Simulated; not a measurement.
Problem. Name crystals whose computed values (the unnamed program at the r²SCAN level (PAW)) fall in these windows: G_Hill (GPa) 92 to 120; electron conductivity mass (mₑ) 0.15 to 0.20; B₀ by P(V) fit (GPa) 170 to 210.

Solution. 

```json
[
 {"crystal": "GaN, P6_3mc (Ga on 2a, Ga on 2b, N on 2a, N on 2b)", "G_Hill (GPa)": "114", "electron conductivity mass (mₑ)": "0.17", "B₀ by P(V) fit (GPa)": "196"},
 {"crystal": "GaN, P4_2/mnm (Ga on 4g, N on 4f)", "G_Hill (GPa)": "94.0", "electron conductivity mass (mₑ)": "0.19", "B₀ by P(V) fit (GPa)": "182"},
 {"crystal": "GaN, zinc blende", "G_Hill (GPa)": "113", "electron conductivity mass (mₑ)": "0.17", "B₀ by P(V) fit (GPa)": "196"}
]
```
Others may fit too.

Built on a structure type that need not be the filed one of that space group: GaN, P6_3mc (Ga on 2a, Ga on 2b, N on 2a, N on 2b). Typed or built starts, not in the databases checked: GaN, P4_2/mnm (Ga on 4g, N on 4f). Not the usual ambient phase: GaN, P6_3mc (Ga on 2a, Ga on 2b, N on 2a, N on 2b); GaN, P4_2/mnm (Ga on 4g, N on 4f); GaN, zinc blende (the usual phase is wurtzite). All cells were relaxed under the symmetry of their starts (and spin orders); stability against distortions was not tested throughout. Scalar-relativistic: spin–orbit coupling is off unless named, which matters more the heavier the elements.

Potentials: the later of the program's two PAW sets.
